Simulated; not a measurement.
TiCu:
```yaml
crystal:
  lattice:
    - [3.12476, 0.00000, 0.00000]
    - [0.00000, 3.12476, 0.00000]
    - [0.00000, 0.00000, 5.91761]
  atoms:
    - { symbol: Ti, position: [0.00000, 0.50000, 0.35555] }
    - { symbol: Ti, position: [0.50000, 0.00000, 0.64445] }
    - { symbol: Cu, position: [0.00000, 0.50000, 0.88923] }
    - { symbol: Cu, position: [0.50000, 0.00000, 0.11077] }
```

Relaxed with PBE. Special points in fractions of this cell's reciprocal vectors: Γ (0.000, 0.000, 0.000); X (0.000, 0.500, 0.000); M (0.500, 0.500, 0.000); Z (0.000, 0.000, 0.500); R (0.000, 0.500, 0.500); A (0.500, 0.500, 0.500).

**Question.** List the band energies nearest the Fermi level at these points for the unnamed program at the PBE level (PAW).

**Answer.** In eV from the Fermi level; about four levels below and three above (degenerate sets whole), none deeper than 8.9 eV; points with the same levels are listed once.

| k | below | above |
|---|---|---|
| Γ | -2.91 -2.91 -2.47 -1.80 -1.06 | 0.77 0.77 1.03 |
| X | -2.23 -2.23 -1.04 -1.04 | 0.48 0.48 0.72 0.72 |
| M | -1.75 -1.75 -1.58 -1.58 | 0.28 0.28 1.61 1.61 |
| Z | -2.88 -2.88 -2.48 -1.51 -1.00 | 1.03 1.03 1.04 |
| R | -1.21 -1.21 -0.11 -0.11 | 0.68 0.68 1.36 1.36 |
| A | -1.37 -1.37 -0.71 -0.71 | 1.63 1.63 3.12 3.12 |

Space group P4/nmm. The workflow started from a Materials Project entry (that database holds measured and hypothetical structures alike); the Crystallography Open Database files this formula in space group No. 129, but the cells were not matched. Its standing as an ambient phase is unchecked. The cell was relaxed with PBE under the symmetry of its start; of distortions, only those at the zone centre were tested. The run is not spin-polarised.

Potentials: the later of the program's two PAW sets.
